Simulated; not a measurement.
BAsO4:
```cif
data_As2B2O8
_chemical_formula_sum 'As2 B2 O8'
_space_group_name_H-M_alt 'I-4'
_space_group_IT_number 82
_space_group_name_Hall 'I -4'
_cell_length_a 4.57540
_cell_length_b 4.57540
_cell_length_c 6.86536
_cell_angle_alpha 90.000
_cell_angle_beta 90.000
_cell_angle_gamma 90.000
loop_
_atom_site_label
_atom_site_type_symbol
_atom_site_symmetry_multiplicity
_atom_site_Wyckoff_symbol
_atom_site_fract_x
_atom_site_fract_y
_atom_site_fract_z
_atom_site_occupancy
As1 As 2 a 0.00000 0.00000 0.00000 1
B1 B 2 c 0.00000 0.50000 0.25000 1
O1 O 8 g 0.15411 0.27618 0.13302 1
```
(The calculation used a cell of 6 atoms; values per cell refer to that cell.)

Relaxed at zero pressure with PBE in a plane-wave PAW code.

Q: The volume is raised by 6 % and shape and atoms relax at that volume. What pressure results, and how do the axes share the change?

A: -2.8 GPa; a 2.6 %, b 2.6 %, c 0.7 %; the energy rises by 6 meV/atom.

Q: The gap sampled on the k-mesh is 4.47 eV before. And after?

A: 4.35 eV.

Q: Give the new structure.

A: 
Space group I-4 (No. 82); a = b = 4.6933 Å, c = 6.9162 Å, α = β = γ = 90.00°

| atom | site | symmetry | x | y | z |
|---|---|---|---|---|---|
| As | 2a | -4.. | 0.0000 | 0.0000 | 0.0000 |
| B | 2c | -4.. | 0.0000 | 0.5000 | 0.2500 |
| O | 8g | 1 | 0.1406 | 0.2746 | 0.1330 |

The phase is kept; no other phase was compared at this pressure.

The workflow started from an entry of the Crystallography Open Database (COD), which files this formula under 2 space groups. Whether it is the stable phase at ambient conditions was not checked. The PBE relaxation kept the symmetry of its start; whether a distortion lowers the energy is not shown. Scalar-relativistic: spin–orbit coupling is off unless named, which matters more the heavier the elements.

Potentials: the later of the program's two PAW sets.
